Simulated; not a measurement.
BC3 in space group P6/mmm (No. 191; B on 2c, C on 6l) at seven volumes, r²SCAN+D4 (plane waves, PAW), shape and atoms relaxed at each. One row is withheld.

```
V (Å³/atom)  P (GPa)
-----------  -------
9.706           3.48
10.026          1.92
10.346          0.81
10.665          0.02
10.985             ?
11.305         -0.88
11.625         -1.10
```

Problem. Fit the shown pressures and predict the withheld one.

Solution. Third-order Birch–Murnaghan: P = (3/2)B₀(x^(7/2) − x^(5/2))[1 + (3/4)(B′ − 4)(x − 1)] with x = (V₀/V)^(2/3). Least squares on the six rows gives V₀ = 10.671 Å³/atom, B₀ = 22.09 GPa, B′ = 11.60. At V = 10.985, x = 0.9809 and P = -0.54 GPa. The run itself gave -0.53 GPa.

The start of the workflow was typed in or built on a structure type; neither database checked (COD, Materials Project) lists it. The cell is hypothetical: flat layers stacked directly on top of each other. Symmetry was held in the r²SCAN+D4 relaxation. At this level the phase is mechanically unstable (a shear constant is negative), so it is not even metastable, and only the held symmetry keeps it in place. Its formation energy is positive at this level.

Potentials: the earlier of the program's two PAW sets. The files were generated under PBE; for other functionals the program regenerates the frozen cores, and for LDA and PBEsol the local potential too.
